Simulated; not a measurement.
Input file for the program:

Input:
```yaml
crystal:
  lattice:
    - [4.0435704849, 0.0, 0.0]
    - [-2.0217852424, 3.5018347619, 0.0]
    - [0.0, 0.0, 5.1176080242]
  atoms:
    - { symbol: Se, position: [0.2484407104, 0.0, 0.8333333333] }
    - { symbol: Se, position: [0.0, 0.2484407104, 0.1666666667] }
    - { symbol: Se, position: [0.7515592896, 0.7515592896, 0.5] }
kpoints:
  mp_grid: { grid: [8, 8, 6] }
basis: { xc_grid: 2 }
hamiltonian:
  xc: pbesol
  pseudopotentials: { kind: paw }
scf:
  occupations: { method: gaussian, width: 0.01 }
relax:
  f_tol: 0.002
  max_steps: 60
  cell: { stress_tol: 0.008 }
output: { eigenvalues: true }
```

Output (shortened):

```
Pseudopotential: Se, paw, valence charge 16
Functional definition: PBEsol
Crystal: 3 atoms, lattice volume = 72.465 Å³
Basis set: ecut = 420 eV, 1409 PW (Γ), exchange–correlation on 60×60×72 points (8 copies of the dense FFT grid, shifted against one another)
Bands: 29, of which v1, the nominal top of the filled ones, is band 24 counted from 1 (23 counted from 0)
Symmetry: 6 space group operations
Space group: P3121 (ITA 152), of the structure as read, at distance tolerance 4.2e-5 Å
k-points: 50 of 384 (time reversal used)
SCF iter   1: F=—  HF=-16272.621146 eV  |F-HF|=—  |Δ(HF+E_count)|=         —  Δρ=2.79e-3  dr2=4.01e-3  ethr=1.77e-3  ⟨swp⟩=6.3  Hψ=6245  notcnv=0
preconditioner: auto → Resta (q_TF=auto, 2.547 Å⁻¹)
SCF iter   2: F=—  HF=-16272.620838 eV  |F-HF|=—  |Δ(HF+E_count)|=   3.08e-4  Δρ=1.62e-3  dr2=1.42e-3  ethr=8.36e-6  ⟨swp⟩=3.0  Hψ=3250  notcnv=0  defer=50
SCF iter   3: F=—  HF=-16272.621134 eV  |F-HF|=—  |Δ(HF+E_count)|=   2.96e-4  Δρ=3.38e-4  dr2=9.96e-5  ethr=2.96e-6  ⟨swp⟩=2.0  Hψ=2046  notcnv=0  defer=50
SCF iter   4: F=—  HF=-16272.621180 eV  |F-HF|=—  |Δ(HF+E_count)|=   4.63e-5  Δρ=1.25e-4  dr2=1.24e-5  ethr=2.07e-7  ⟨swp⟩=3.0  Hψ=2786  notcnv=0  defer=50
SCF iter   5: F=—  HF=-16272.621192 eV  |F-HF|=—  |Δ(HF+E_count)|=   1.12e-5  Δρ=2.18e-5  dr2=3.19e-7  ethr=2.58e-8  ⟨swp⟩=2.0  Hψ=1850  notcnv=0  defer=50
SCF iter   6: F=-16272.621192 eV  HF=-16272.621192 eV  |F-HF|=3.31e-9  |Δ(HF+E_count)|=   9.21e-8  Δρ=5.97e-6  dr2=2.41e-8  ethr=2.08e-10  ⟨swp⟩=7.7  Hψ=6783  notcnv=0
SCF 1 converged in 6 iterations: F = -16272.621192 eV  dr2 = 2.41e-8
relax step   1: F+E_penalty+E_count = -16272.62119167 eV  Δ(F+E_penalty+E_count) = +0.000e0 eV  max|allowed force component| = 2.814e-4 eV/Å  Δτ_max = 0.0000 Å  P = -0.022 GPa  Ω = 72.465 Å³  (6 SCF iters, dr2 threshold 1.00e-7 eV, accepted)
Crystal: 3 atoms, lattice volume = 72.362 Å³
iter 1 solved again at ethr=2.68e-9 eV; its pass at ethr=3.10e-3 eV (dr2=1.29e-6 eV) is discarded
SCF iter   1: F=—  HF=-16272.621230 eV  |F-HF|=—  |Δ(HF+E_count)|=         —  Δρ=5.67e-5  dr2=1.57e-6  ethr=2.68e-9  ⟨swp⟩=3.0  Hψ=8102  notcnv=0
preconditioner: auto → Resta (q_TF=auto, 2.548 Å⁻¹)
SCF iter   2: F=—  HF=-16272.621224 eV  |F-HF|=—  |Δ(HF+E_count)|=   6.61e-6  Δρ=3.18e-5  dr2=5.17e-7  ethr=2.68e-9  ⟨swp⟩=1.0  Hψ=1450  notcnv=0
SCF iter   3: F=—  HF=-16272.621224 eV  |F-HF|=—  |Δ(HF+E_count)|=   5.78e-8  Δρ=3.24e-6  dr2=6.22e-9  ethr=1.08e-9  ⟨swp⟩=2.0  Hψ=1885  notcnv=0
SCF iter   4: F=-16272.621224 eV  HF=-16272.621224 eV  |F-HF|=1.00e-10  |Δ(HF+E_count)|=   1.19e-9  Δρ=1.25e-6  dr2=1.05e-9  ethr=8.81e-12  ⟨swp⟩=4.3  Hψ=5361  notcnv=0
SCF 2 converged in 4 iterations: F = -16272.621224 eV  dr2 = 1.05e-9
relax step   2: F+E_penalty+E_count = -16272.62122361 eV  Δ(F+E_penalty+E_count) = -3.194e-5 eV  max|allowed force component| = 3.713e-3 eV/Å  Δτ_max = 0.0005 Å  P = +0.021 GPa  Ω = 72.362 Å³  energy of the carried Pulay correction = +9.834e-6 eV  (4 SCF …
Crystal: 3 atoms, lattice volume = 72.345 Å³
iter 1 solved again at ethr=3.49e-9 eV; its pass at ethr=3.10e-3 eV (dr2=1.68e-6 eV) is discarded
SCF iter   1: F=—  HF=-16272.621239 eV  |F-HF|=—  |Δ(HF+E_count)|=         —  Δρ=5.90e-5  dr2=2.07e-6  ethr=3.49e-9  ⟨swp⟩=3.0  Hψ=7073  notcnv=0
preconditioner: auto → Resta (q_TF=auto, 2.548 Å⁻¹)
SCF iter   2: F=—  HF=-16272.621232 eV  |F-HF|=—  |Δ(HF+E_count)|=   7.09e-6  Δρ=3.23e-5  dr2=6.72e-7  ethr=3.49e-9  ⟨swp⟩=1.6  Hψ=1729  notcnv=0
SCF iter   3: F=—  HF=-16272.621232 eV  |F-HF|=—  |Δ(HF+E_count)|=   1.12e-7  Δρ=4.70e-6  dr2=2.12e-8  ethr=1.40e-9  ⟨swp⟩=2.1  Hψ=1982  notcnv=0
SCF iter   4: F=-16272.621232 eV  HF=-16272.621232 eV  |F-HF|=1.73e-9  |Δ(HF+E_count)|=   1.38e-8  Δρ=2.65e-6  dr2=4.15e-9  ethr=1.30e-11  ⟨swp⟩=4.9  Hψ=5826  notcnv=0
SCF 3 converged in 4 iterations: F = -16272.621232 eV  dr2 = 4.15e-9
relax step   3: F+E_penalty+E_count = -16272.62123195 eV  Δ(F+E_penalty+E_count) = -8.342e-6 eV  max|allowed force component| = 2.606e-3 eV/Å  Δτ_max = 0.0002 Å  P = -0.001 GPa  Ω = 72.345 Å³  energy of the carried Pulay correction = +1.142e-5 eV  (4 SCF …
Crystal: 3 atoms, lattice volume = 72.310 Å³
iter 1 solved again at ethr=1.04e-9 eV; its pass at ethr=3.10e-3 eV (dr2=5.00e-7 eV) is discarded
SCF iter   1: F=—  HF=-16272.621244 eV  |F-HF|=—  |Δ(HF+E_count)|=         —  Δρ=3.94e-5  dr2=5.54e-7  ethr=1.04e-9  ⟨swp⟩=2.1  Hψ=6840  notcnv=0
preconditioner: auto → Resta (q_TF=auto, 2.548 Å⁻¹)
SCF iter   2: F=—  HF=-16272.621237 eV  |F-HF|=—  |Δ(HF+E_count)|=   6.74e-6  Δρ=2.14e-5  dr2=1.71e-7  ethr=1.04e-9  ⟨swp⟩=1.0  Hψ=1450  notcnv=0
SCF iter   3: F=—  HF=-16272.621237 eV  |F-HF|=—  |Δ(HF+E_count)|=   2.07e-8  Δρ=1.93e-6  dr2=1.88e-9  ethr=3.57e-10  ⟨swp⟩=2.4  Hψ=1956  notcnv=0
SCF iter   4: F=—  HF=-16272.621237 eV  |F-HF|=—  |Δ(HF+E_count)|=  7.62e-10  Δρ=9.87e-7  dr2=4.91e-10  ethr=1.00e-12  ⟨swp⟩=4.9  Hψ=5924  notcnv=0
SCF iter   5: F=-16272.621237 eV  HF=-16272.621237 eV  |F-HF|=2.00e-11  |Δ(HF+E_count)|=  2.02e-10  Δρ=1.90e-7  dr2=2.72e-11  ethr=1.00e-12  ⟨swp⟩=4.0  Hψ=5037  notcnv=0
SCF 4 converged in 5 iterations: F = -16272.621237 eV  dr2 = 2.72e-11
relax step   4: F+E_penalty+E_count = -16272.62123737 eV  Δ(F+E_penalty+E_count) = -5.418e-6 eV  max|allowed force component| = 7.675e-4 eV/Å  Δτ_max = 0.0007 Å  P = +0.001 GPa  Ω = 72.310 Å³  energy of the carried Pulay correction = +1.479e-5 eV  (5 SCF …
Crystal: 3 atoms, lattice volume = 72.310 Å³
Basis set: ecut = 420 eV, 1409 PW (Γ), exchange–correlation on 54×54×72 points (8 copies of the dense FFT grid, shifted against one another)
iter 1 solved again at ethr=1.64e-7 eV; its pass at ethr=3.10e-3 eV (dr2=7.85e-5 eV) is discarded
SCF iter   1: F=—  HF=-16272.621233 eV  |F-HF|=—  |Δ(HF+E_count)|=         —  Δρ=1.95e-6  dr2=4.73e-10  ethr=1.64e-7  ⟨swp⟩=2.9  Hψ=9498  notcnv=0
preconditioner: auto → Resta (q_TF=auto, 2.548 Å⁻¹)
SCF iter   2: F=—  HF=-16272.621226 eV  |F-HF|=—  |Δ(HF+E_count)|=   6.62e-6  Δρ=1.06e-6  dr2=1.62e-10  ethr=9.85e-13 (applied; sched 1.00e-12)  ⟨swp⟩=3.1  Hψ=3624  notcnv=0
SCF iter   3: F=—  HF=-16272.621226 eV  |F-HF|=—  |Δ(HF+E_count)|=  2.18e-10  Δρ=4.28e-7  dr2=2.87e-11  ethr=3.38e-13 (applied; sched 1.00e-12)  ⟨swp⟩=1.9  Hψ=1752  notcnv=0
SCF iter   4: F=-16272.621226 eV  HF=-16272.621226 eV  |F-HF|=0.00e0  |Δ(HF+E_count)|=  4.00e-11  Δρ=3.52e-8  dr2=7.44e-13  ethr=1.00e-12  ⟨swp⟩=4.0  Hψ=6655  notcnv=0
SCF 5 converged in 4 iterations: F = -16272.621226 eV  dr2 = 7.44e-13
relax step   5: F+E_penalty+E_count = -16272.62122606 eV  Δ(F+E_penalty+E_count) = +1.131e-5 eV  max|allowed force component| = 7.635e-4 eV/Å  Δτ_max = 0.0000 Å  P = +0.001 GPa  Ω = 72.310 Å³  stress off target by 1.58e-3 GPa  SCF on the basis re-selected at …
basis re-selected at this cell: Δ(F+E_penalty+E_count) = +1.131e-5 eV, ΔP = +0.000 GPa vs the last step
the relaxation is at rest under the 6 symmetry operations that the run kept from its start: a minimum is not shown …
SCF converged after 4 iterations
Stability not checked: this state was not tested for a lower state beside it, because too few of the mixer's solves of this state at the end of the SCF gave a …
Free energy (F): -16272.621226 eV
Harris-Foulkes:  -16272.621226 eV  (|F-HF|=0.00e0)
Internal energy: -16272.621226 eV  (E = F + TS)
E sigma→0 (E₀):  -16272.621226 eV
Fermi energy:    8.927021 eV
--- Per-component energies (eV) ---
  E_band       = -1158.301651
  E_kinetic    = 351.385021
  E_local      = -7143.619658  (includes V_loc(G=0)·N_el)
  E_nonlocal   = -1773.644093
  E_hartree    = 3525.487690
  E_xc         = -308.446951
  E_vxc        = -292.164148  (∫ρ·V_xc dr)
  E_paw        = -5605.718688  (= ΣΔE_a)
  E_vpaw       = 648.767652  (= ΣTr[D̂ρ^β])
  E_aug_tail   = -0.001813  (compensation charges beyond the density's cutoff)
  E_ewald      = -5321.088084
  E_core_change = 3.025351  (= ΣΔE_core)
  E_smearing   =  0.000000  (= −TS)
  E_closure    =  0.000000  (closes the sum)
  Σ components = -16272.621226   (vs F -16272.621226, Δ=0.00e0)
  [band-id]    e_kinetic+e_local+e_nonlocal+2·e_hartree+e_vxc+e_vpaw+e_augmentation_tail = -1158.301661   (vs E_band -1158.301651, Δ=-9.83e-6)
--- Forces (eV/Å), atoms counted from 1 ---
  atom   1  Se    -0.00076351     0.00000000     0.00000000
  atom   2  Se     0.00038175    -0.00066122     0.00000000
  atom   3  Se     0.00038175     0.00066122     0.00000000
  max |Σ_I F_I| component: 4.62e-17 eV/Å
--- Stress (GPa, compression-positive) ---
        0.000311       0.000000       0.000000
        0.000000       0.000311       0.000000
        0.000000       0.000000       0.001580
  P = ⅓ Tr σ = 0.0007 GPa (0.007 kbar)
--- Band table (eV; the first three rows and the last of 50) ---
  k-point 0: bands = ["-39.9449", "-39.9449", "-39.9166", "-39.9123", "-39.9123", "-39.8741", "-39.7597", "-39.7557", "-39.7557", "-39.7168", "-39.7168", "-39.7154", "-39.6871", "-39.6698", "-39.6698", "-7.5689", "-3.4678", "-3.4678", "4.8178", "5.0515", …
  k-point 1: bands = ["-39.9524", "-39.9362", "-39.9172", "-39.9155", "-39.9076", "-39.8765", "-39.7596", "-39.7570", "-39.7544", "-39.7173", "-39.7162", "-39.7154", "-39.6860", "-39.6724", "-39.6681", "-7.4422", "-4.6015", "-2.3242", "4.5677", "4.9011", …
  k-point 2: bands = ["-39.9574", "-39.9282", "-39.9190", "-39.9173", "-39.9008", "-39.8831", "-39.7593", "-39.7580", "-39.7535", "-39.7178", "-39.7158", "-39.7154", "-39.6832", "-39.6757", "-39.6672", "-7.0653", "-5.6161", "-1.3757", "4.0552", "5.1221", …
  k-point 49: bands = ["-39.9589", "-39.9221", "-39.9220", "-39.9174", "-39.8921", "-39.8921", "-39.7592", "-39.7590", "-39.7526", "-39.7191", "-39.7150", "-39.7148", "-39.6824", "-39.6819", "-39.6626", "-5.6650", "-5.5473", "-2.8059", "2.3720", "3.0737", …
--- Relaxed structure (4 steps of the walk, 4 accepted, 1 SCFs on fresh bases) ---
  F+E_penalty+E_count = -16272.62122606 eV   max|allowed force component| = 7.635e-4 eV/Å   (the final SCF, on the basis selected at the relaxed cell)
  cell:  # Å, volume = 72.3096 Å³
    - [4.037242592271667, -2.8822239076888855e-11, 0.0]
    - [-2.0186212961108727, 3.496354646162215, 0.0]
    - [-1.0931407358760528e-19, 0.0, 5.122662866234238]
  atoms:
    - { symbol: Se, position: [0.24879047369765195, 0.0, 0.8333333333333333] }
    - { symbol: Se, position: [2.776008835219311e-17, 0.24879047369765206, 0.16666666666666669] }
    - { symbol: Se, position: [0.7512095263023479, 0.751209526302348, 0.5] }
```

Cost: very roughly 29 core-seconds on shared cores.

Space group P3_121 (trigonal Se type). Symmetry was held in the PBEsol relaxation. A crystal of weakly bound chains computed without a dispersion correction: the cell and the soft elastic constants depend strongly on that. Scalar-relativistic: spin–orbit coupling is off unless named, which matters more the heavier the elements.

Potentials: the later of the program's two PAW sets.

The program is a plane-wave DFT code.
